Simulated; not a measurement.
GaSb: structures and their energies

33 relaxations of GaSb ended in 15 distinct structures; the lowest 14 are listed. The numbers are results of PBEsol (plane waves to 420 eV, PAW, scalar-relativistic), not measurements.

```csv
#,space group,Pearson,type,E − E(lowest) (eV/atom),V (Å³/atom),"gap (eV, no SOC)",coordination,runs ending here
1,F-43m,cF8,zinc blende type,0.00,28.53,0.00,"Sb 4 (tetrahedral), Ga 4 (tetrahedral)",8
2,P6₃mc,hP4,wurtzite type,0.01,28.49,0.01,"Ga 4 (tetrahedral), Sb 4 (tetrahedral)",2
3,P6₂22,hP6,–,0.11,25.65,0.00,–,2
4,Cmcm,oS8,–,0.12,22.79,0.00,–,1
5,Fm-3m,cF8,rock salt type,0.15,23.11,0.00,"Ga 6 (octahedral), Sb 6 (octahedral)",6
6,P6₃/mmc,hP4,NiAs type,0.17,23.26,0.00,"Ga 6 (octahedral), Sb 6 (trigonal prismatic)",2
7,P6₃/mmc,hP4,NiAs type,0.20,24.02,0.00,"Ga 6 (trigonal prismatic), Sb 6 (octahedral)+2",1
8,P-6m2,hP2,"AFLOW prototype AB_hP2_187_d_a (B_h, as in WC)",0.21,23.97,0.00,–,2
9,P4/mmm,tP2,–,0.23,22.38,0.00,–,3
10,P4/mmm,tP2,"AFLOW prototype AB_tP2_123_a_d (L1_0, as in CuAu)",0.24,23.24,0.00,–,1
11,Pm-3m,cP2,CsCl type,0.24,22.22,0.00,"Ga 8 (cubic), Sb 8 (cubic)+6",1
12,P6₃/mmc,hP4,–,0.24,27.74,0.00,–,1
13,P6₃/mmc,hP12,"AFLOW prototype AB_hP12_194_df_ce (B18, as in CuS)",0.27,28.24,0.00,–,1
14,P-6m2,hP2,–,0.30,28.47,0.00,–,1
```

Coordination numbers (neighbours up to the widest gap in distance over summed covalent radii, below 1.35; n+m marks a second, longer set; metal–metal contacts left out). F-43m, cF8, zinc blende type is the lowest among the structures calculated here.

GaSb has the cubic space group F-43m (No. 216), the zinc blende structure, Pearson symbol cF8. Cell: a = b = c = 6.1115 Å, α = β = γ = 90.00°. Sb on 4c has 4 Ga at 2.646 Å (tetrahedral). Ga on 4a has 4 Sb at 2.646 Å (tetrahedral). (Neighbours: up to the widest gap in distance over summed covalent radii, below 1.35, at either atom; cation-cation and far metal-metal contacts left out.)
(The calculation used a cell of 2 atoms; values per cell refer to that cell.)

Probably no minimum, since a slightly shaken restart fell lower: P6₃/mmc, hP4, number 12 in the table (by 0.12 eV/atom, to Cmcm). 2 runs with a doubtful electronic state, a coarser numerical grid, an end not at rest or a source that can't be used are left out. Each run could gain symmetry but not lose that of its start, so entries can be saddle points. From databases, or of a type measured for this composition: F-43m, cF8, zinc blende type; the others are generated cells (placed on structure types, drawn at random, substituted or restacked) that were not matched to a known phase here. Energies are at zero temperature and pressure, without zero-point motion. No spin polarisation in the result. Zinc blende GaSb is really a semiconductor: PBEsol, like other semilocal functionals, underestimates gaps and closes this one. Spin-orbit coupling, left out here, would split the top of the valence band and not open the gap.
